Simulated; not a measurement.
A run. Input:

Input:
```yaml
crystal:
  lattice:
    - [-1.9681807444, 1.9681807444, 6.8625702699]
    - [1.9681807444, -1.9681807444, 6.8625702699]
    - [1.9681807444, 1.9681807444, -6.8625702699]
  atoms:
    - { symbol: Rb, position: [0.0, 0.0, 0.0] }
    - { symbol: P, position: [0.3425432728, 0.3425432728, 0.0] }
    - { symbol: P, position: [0.6574567272, 0.6574567272, 0.0] }
    - { symbol: Ir, position: [0.75, 0.25, 0.5] }
    - { symbol: Ir, position: [0.25, 0.75, 0.5] }
kpoints:
  mp_grid: { grid: [15, 15, 15] }
  band_path:
    path:
      - [[0.0, 0.0, 0.0], [0.0, 0.0, 0.5], [0.25, 0.25, 0.25], [0.0, 0.5, 0.0], [0.0, 0.0, 0.0], [0.5, 0.5, -0.5], [0.2705634679, 0.7294365321, -0.2705634679]]  # Γ-X-P-N-Γ-M-S
      - [[-0.2705634679, 0.2705634679, 0.2705634679], [0.0, 0.0, 0.0]]  # S_0-Γ
      - [[0.0, 0.0, 0.5], [-0.0411269357, 0.0411269357, 0.5]]  # X-R
      - [[0.5, 0.5, -0.0411269357], [0.5, 0.5, -0.5]]  # G-M
    npoints: 12
hamiltonian:
  xc: r2scan
  pseudopotentials: { kind: paw }
scf:
  n_extra_bands: 10
  convergence: { dr2_threshold: 0.0000000001 }
  occupations: { method: gaussian, width: 0.05 }
checkpoint: { write: metal.run }
output:
  forces: true
  stress: true
  eigenvalues: true
  cutoff_correction: 700 eV
  dos:
    e_range: [-15.0, 12.0]
    de: 0.05
    nscf_kmesh: { grid: [22, 22, 22] }
    projected: { site_lists: { cell: [Ir, P, Rb] } }
```

Output (shortened):

```
basis.fft_grid_basis auto: the FFT boxes are laid along the combinations [[1, 0, 1], [0, 1, 1], [0, 0, 1]] of the cell's own vectors, 3.936, 3.936 and 7.406 Å …
Pseudopotential: Rb, paw, valence charge 9
Pseudopotential: P, paw, valence charge 5
Pseudopotential: Ir, paw, valence charge 17
Functional definition: r2SCAN
Crystal: 5 atoms, lattice volume = 106.335 Å³
Basis set: ecut = 500 eV, 2689 PW (Γ), FFT grids on a1+a3, a2+a3, a3, exchange–correlation on 120×120×240 points (64 copies of the dense FFT grid, shifted against one another)
Bands: 37, of which v1, the nominal top of the filled ones, is band 27 counted from 1 (26 counted from 0)
Symmetry: 16 space group operations
Space group: I4/mmm (ITA 139), of the structure as read, at distance tolerance 4.7e-5 Å
k-points: 288 of 3375
SCF iter   1: F=—  HF=-28697.483727 eV  |F-HF|=—  |Δ(HF+E_count)|=         —  Δρ=9.75e-3  dr2=1.60e-1  dr2_τ=1.43e-1  ethr=1.77e-3  ⟨swp⟩=8.4  Hψ=55251  notcnv=0  defer=240
preconditioner: auto → LDOS
SCF iter   2: F=—  HF=-28697.549711 eV  |F-HF|=—  |Δ(HF+E_count)|=   6.60e-2  Δρ=8.91e-3  dr2=1.38e-1  dr2_τ=2.79e-2  ethr=3.03e-4  ⟨swp⟩=3.2  Hψ=21750  notcnv=0  defer=1405
SCF iter   3: F=—  HF=-28697.520131 eV  |F-HF|=—  |Δ(HF+E_count)|=   2.96e-2  Δρ=9.92e-4  dr2=7.08e-4  dr2_τ=2.08e-4  ethr=2.61e-4  ⟨swp⟩=2.0  Hψ=14735  notcnv=0  defer=1405
SCF iter   4: F=—  HF=-28697.520191 eV  |F-HF|=—  |Δ(HF+E_count)|=   6.03e-5  Δρ=2.36e-4  dr2=3.85e-5  dr2_τ=5.33e-6  ethr=1.34e-6  ⟨swp⟩=3.2  Hψ=18581  notcnv=0  defer=1405
SCF iter   5: F=—  HF=-28697.520203 eV  |F-HF|=—  |Δ(HF+E_count)|=   1.18e-5  Δρ=3.11e-5  dr2=9.11e-7  dr2_τ=1.41e-7  ethr=7.27e-8  ⟨swp⟩=2.5  Hψ=16070  notcnv=0  defer=1405
SCF iter   6: F=—  HF=-28697.520204 eV  |F-HF|=—  |Δ(HF+E_count)|=   1.27e-6  Δρ=5.44e-6  dr2=2.31e-8  dr2_τ=2.55e-9  ethr=1.72e-9  ⟨swp⟩=2.0  Hψ=15245  notcnv=0  defer=1405
SCF iter   7: F=—  HF=-28697.520204 eV  |F-HF|=—  |Δ(HF+E_count)|=   3.05e-8  Δρ=1.00e-6  dr2=1.56e-9  dr2_τ=9.52e-11  ethr=4.36e-11  ⟨swp⟩=2.1  Hψ=15453  notcnv=0  defer=1405
SCF iter   8: F=-28697.520204 eV  HF=-28697.520204 eV  |F-HF|=2.18e-11  |Δ(HF+E_count)|=  6.40e-10  Δρ=1.92e-7  dr2=7.04e-11  dr2_τ=1.56e-12  ethr=1.00e-12  ⟨swp⟩=11.8  Hψ=66925  notcnv=0
SCF 1 converged in 8 iterations: F = -28697.520204 eV  dr2 = 7.04e-11
NSCF: frozen V_eff on 112 k-points
NSCF: frozen V_eff on 834 k-points
SCF converged after 8 iterations
Free energy (F): -28697.520204 eV
Harris-Foulkes:  -28697.520204 eV  (|F-HF|=2.18e-11)
Internal energy: -28697.518903 eV  (E = F + TS)
E sigma→0 (E₀):  -28697.519554 eV
Entropy (-TS):   -0.001301 eV (-0.260 meV/atom)
Estimated correction to a cutoff of 700 eV: -0.006532 eV
Fermi energy:    11.977436 eV
--- Per-component energies (eV) ---
  E_band       = -659.755854
  E_kinetic    = 1588.939904
  E_local      = -6623.599611  (includes V_loc(G=0)·N_el)
  E_nonlocal   = 385.254831
  E_hartree    = 2710.266189
  E_xc         = -755.348000
  E_vxc        = -953.308823  (∫ρ·V_xc dr)
  E_paw        = -22286.591333  (= ΣΔE_a)
  E_vpaw       = -533.873010  (= ΣTr[D̂ρ^β])
  E_aug_tail   = -0.000020  (compensation charges beyond the density's cutoff)
  E_vtau       = 56.298243  (kinetic-family band-sum trace: ∫τ·v_τ [+ j·A + Jᵃ·Aᵃ] dr)
  E_ewald      = -3715.478464
  E_core_change = -0.962399  (= ΣΔE_core)
  E_smearing   = -0.001301  (= −TS)
  E_closure    = 0.000000  (closes the sum)
  Σ components = -28697.520204   (vs F -28697.520204, Δ=0.00e0)
  [band-id]    e_kinetic+e_local+e_nonlocal+2·e_hartree+e_vxc+e_vpaw+e_augmentation_tail+e_vtau = -659.756109   (vs E_band -659.755854, Δ=-2.55e-4)
--- Forces (eV/Å), atoms counted from 1 ---
  atom   1  Rb     0.00000000     0.00000000     0.00000000
  atom   2  P      0.00000000     0.00000000     0.00001108
  atom   3  P      0.00000000     0.00000000    -0.00001108
  atom   4  Ir     0.00000000     0.00000000     0.00000000
  atom   5  Ir     0.00000000     0.00000000     0.00000000
  max |Σ_I F_I| component: 3.47e-18 eV/Å
--- Stress (GPa, compression-positive) ---
        0.004026       0.000000       0.000000
        0.000000       0.004026       0.000000
        0.000000       0.000000       0.002798
  P = ⅓ Tr σ = 0.0036 GPa (0.036 kbar)
--- Band table (eV; the first three rows and the last of 288) ---
  k-point 0: bands = ["-83.0986", "-83.0617", "-39.6801", "-39.6801", "-39.3523", "-39.3523", "-39.2424", "-39.1640", "-17.0651", "-2.3484", "-1.1733", "-0.4559", "-0.4559", "-0.2028", "4.7411", "5.1425", "5.1425", "5.3112", "5.3309", "7.4149", "7.4149", …
  k-point 1: bands = ["-83.0978", "-83.0625", "-39.6821", "-39.6648", "-39.3688", "-39.3509", "-39.2407", "-39.1656", "-17.0621", "-2.2740", "-1.1413", "-0.4753", "-0.4723", "-0.2024", "4.7546", "5.0723", "5.2154", "5.3575", "5.4746", "7.2483", "7.4160", …
  k-point 2: bands = ["-83.0955", "-83.0647", "-39.6878", "-39.6214", "-39.4153", "-39.3468", "-39.2357", "-39.1702", "-17.0536", "-2.0648", "-1.0508", "-0.5295", "-0.5093", "-0.2041", "4.5732", "5.2730", "5.4259", "5.4477", "5.7802", "6.7622", "7.4190", …
  k-point 287: bands = ["-83.0982", "-83.0621", "-39.6769", "-39.6766", "-39.3563", "-39.3560", "-39.2415", "-39.1648", "-17.0633", "-2.4450", "-0.7849", "-0.4509", "-0.4443", "-0.4412", "4.8495", "4.9853", "5.0777", "5.2866", "5.4080", "7.3687", "7.3888", …
```

Cost: very roughly 10 core-minutes on shared cores.

The workflow started from a Materials Project entry (that database holds measured and hypothetical structures alike); the Crystallography Open Database copy checked does not list it. Its standing as an ambient phase is unchecked. The r²SCAN relaxation kept the symmetry of its start; whether a distortion lowers the energy is not shown. The run is not spin-polarised. Scalar-relativistic: spin–orbit coupling is off unless named, which matters more the heavier the elements.

Potentials: the later of the program's two PAW sets.

The program is a plane-wave DFT code.
